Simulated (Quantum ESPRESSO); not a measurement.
Field gradients of KSrCO₃F from PBE PAW (JTH datasets; density from pw.x of a modified build of Quantum ESPRESSO, gradients reconstructed from it by a script). The input of pw.x:

```
&CONTROL
  calculation = 'scf'
  prefix = 'x'
  pseudo_dir = './pseudo'
  outdir = './out'
  tprnfor = .true.
/
&SYSTEM
  ibrav = 0
  nat = 7
  ntyp = 5
  ecutwfc = 45
  ecutrho = 180
  occupations = 'fixed'
  nbnd = 28
/
&ELECTRONS
  conv_thr = 1e-11
/
ATOMIC_SPECIES
Sr 87.620 Sr.GGA_PBE-JTH.UPF
K 39.098 K.GGA_PBE-JTH.UPF
F 18.998 F.GGA_PBE-JTH.UPF
O 15.999 O.GGA_PBE-JTH.UPF
C 12.011 C.GGA_PBE-JTH.UPF
CELL_PARAMETERS angstrom
    5.259799818643     0.000000000000     0.000000000000
   -2.629899909322     4.555120261766     0.000000000000
    0.000000000000     0.000000000000     4.695600000000
ATOMIC_POSITIONS crystal
Sr     0.666667000000     0.333333000000     0.500000000000
K      0.000000333333    -0.000000333333    -0.000000000000
F      0.666667000000     0.333333000000    -0.000000000000
O      0.618041888800     0.809020444400     0.500000000000
O      0.190979555600     0.381958111200     0.500000000000
O      0.190979555600     0.809020444400     0.500000000000
C      0.333333666667     0.666666333333     0.500000000000
K_POINTS automatic
5 5 5 0 0 0
```
The cell was made here from an entry of the Crystallography Open Database (unchecked): atoms relaxed with PBE in the measured cell (PBE without dispersion, pw.x of Quantum ESPRESSO, symmetry kept).  Stability against distortions was not tested.

Vzz is the sum of three terms, each taken along its main axis: the smooth valence density, the ions (nucleus and frozen core) with the augmentation charges of all other spheres, and the all-electron minus smooth density in the atom's own sphere. The split hangs on the datasets.  Cores are frozen. Against all-electron runs on small test molecules, this scheme's |Vzz| missed by +10 % on K, −6 to +4 % (−29 % in KF) on F, −2 to +6 % on O, +9 % on C. Sr had no test against all-electron runs. Where η passes 0.9 the sign of Vzz means little.

```tsv
site	smooth valence density	ions and other spheres	own sphere	Vzz (a.u.)
Sr (atom 1)	0.028	-0.030	?	?
K (atom 2)	-0.114	0.099	?	?
F (atom 3)	-0.407	0.408	?	?
C (atom 7)	1.432	-1.236	?	?
```

Task: Some entries are withheld; supply them.

Result: 
- Sr (atom 1), own sphere: -0.303
- Sr (atom 1), Vzz (a.u.): -0.304
- K (atom 2), own sphere: -0.184
- K (atom 2), Vzz (a.u.): -0.198
- F (atom 3), own sphere: -0.079
- F (atom 3), Vzz (a.u.): -0.077
- C (atom 7), own sphere: 0.182
- C (atom 7), Vzz (a.u.): 0.378
